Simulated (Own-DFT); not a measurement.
# Across the composition range of diamond-structure SiGe

These are calculations, not measurements. The program, named Own-DFT, is a retired in-house plane-wave density functional code that no person has reviewed. Each row is one single-point run on a periodic cell that was not relaxed, without spin or spin-orbit coupling.

Settings of every run: PBE; PseudoDojo norm-conserving scalar-relativistic files; cutoff 42 hartree; 5 x 5 x 5 k mesh centred on Gamma; Fermi-Dirac smearing of 0.1 eV.

Known limits, some of them of some rows only: forces on such cells failed a check on a denser k mesh; forces on such cells moved up to 12 meV/angstrom on a denser k mesh; forces on such cells passed a denser k mesh, each cell not checked; stress not checked against mesh or cutoff.

Each cell has 16 atoms, with Ge and Si placed at random on their shared sites; x is the share of Ge. Lattice constants follow the straight line between measured values of the end members, and atoms start on the ideal sites of that lattice. Every atom was also moved at random, by a Gaussian of width 0.03 Å on each axis. u is the rms move along one axis. dE is the free energy for each Ge or Si site above the straight-line part, a + b x, of the fit below.

| x | cell | u (Å) | volume (Å³/atom) | P (GPa) | dE (meV/site) |
|---|---|---|---|---|---|
| 0.125 | Ge2Si14 | 0.0312 | 20.340 | 2.17 | 12.1 |
| 0.125 | Ge2Si14 | 0.0288 | 20.340 | 2.19 | 12.8 |
| 0.125 | Ge2Si14 | 0.0347 | 20.340 | 2.31 | 23.3 |
| 0.125 | Ge2Si14 | 0.0309 | 20.340 | 2.16 | 11.8 |
| 0.250 | Ge4Si12 | 0.0268 | 20.659 | 2.32 | 19.2 |
| 0.250 | Ge4Si12 | 0.0297 | 20.659 | 2.44 | 22.5 |
| 0.250 | Ge4Si12 | 0.0292 | 20.659 | 2.31 | 18.8 |
| 0.250 | Ge4Si12 | 0.0253 | 20.659 | 2.29 | 17.6 |
| 0.500 | Ge8Si8 | 0.0226 | 21.306 | ? | ? |
| 0.750 | Ge12Si4 | 0.0257 | 21.966 | 3.30 | 19.0 |
| 0.750 | Ge12Si4 | 0.0266 | 21.966 | 3.33 | 20.2 |
| 0.750 | Ge12Si4 | 0.0285 | 21.966 | 3.35 | 22.0 |
| 0.750 | Ge12Si4 | 0.0260 | 21.966 | 3.32 | 15.7 |
| 0.875 | Ge14Si2 | 0.0298 | 22.302 | 3.75 | 17.7 |
| 0.875 | Ge14Si2 | 0.0292 | 22.302 | 3.64 | 9.1 |
| 0.875 | Ge14Si2 | 0.0234 | 22.302 | 3.59 | 7.5 |
| 0.875 | Ge14Si2 | 0.0320 | 22.302 | 3.63 | 11.3 |

## Worked fit

Fit E = a + b x + W x (1 - x) + k (u² - 0.03²) to the rows shown. It gives W = 119 ± 22 meV/site and k = 19 ± 6 eV/Å², with a scatter of 2.9 meV/site. Part of W is bond strain that relaxing the atoms would remove. The pressures follow P = 2.09 + 0.72 x + 1.23 x² GPa, with a scatter of 0.06.

## Withheld member

Question: what pressure and dE should the cell at x = 0.500 give?

The fits give 2.8 GPa and 22 meV/site. The calculation gave 2.77 GPa and 22.5 meV/site.
